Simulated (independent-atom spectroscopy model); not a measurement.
Angle-resolved photoemission from 3.1 nm BN on SiO₂

Simulated: angle-resolved photoelectron peak ratio of a uniform film on a substrate, with effective attenuation lengths from TPP-2M inelastic mean free paths (nominal band gaps) corrected for elastic scattering by the single-scattering albedo, Dirac-Hartree-Slater cross sections, magic-angle geometry in the dipole approximation. Angles are from the surface normal. Film BN (1.94 g/cm³) on SiO₂ (2.2 g/cm³), photon energy 1486.7 eV, peaks N 1s (film) and O 1s (substrate).

Attenuation lengths: 2.88 nm for the film peak in the film, 2.59 nm for the substrate peak in the film and 2.59 nm in the substrate.

The ratio is R = R∞·[1 − exp(−d/(L_f cos θ))]/exp(−d/(L_s cos θ)), with L_f and L_s the first two lengths and R∞ = 0.7312 the ratio of the bulk signals, which holds the third.

```
emission angle (°)  film/substrate ratio
                 0                  1.60
                10                  1.64
                20                  1.79
                30                  2.08
                40                  2.64
                45                  3.11
                50                  3.83
                55                  5.00
```
